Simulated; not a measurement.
A starting guess for Ir:

```yaml
crystal:
  lattice:
    - [0.00000, 1.92000, 1.92000]
    - [1.92000, 0.00000, 1.92000]
    - [1.92000, 1.92000, 0.00000]
  atoms:
    - { symbol: Ir, position: [0.00000, 0.00000, 0.00000] }
```

What pressure does DFT-PBE with PAW potentials find here?

8.7 GPa.

Cell and atoms are relaxed under the start's symmetry. What changes?

The volume grows by 2.4 % and the energy changes by -9 meV/atom; space group Fm-3m. Structure at the end of this relaxation, on a 15×15×15 k-mesh:
```yaml
crystal:
  lattice:
    - [0.00000, 1.93512, 1.93512]
    - [1.93512, 0.00000, 1.93512]
    - [1.93512, 1.93512, 0.00000]
  atoms:
    - { symbol: Ir, position: [0.00000, 0.00000, 0.00000] }
```

The PBE relaxation kept the symmetry of its start. No spin polarisation was allowed. Scalar-relativistic: spin–orbit coupling is off unless named, which matters more the heavier the elements.

Potentials: the later of the program's two PAW sets.
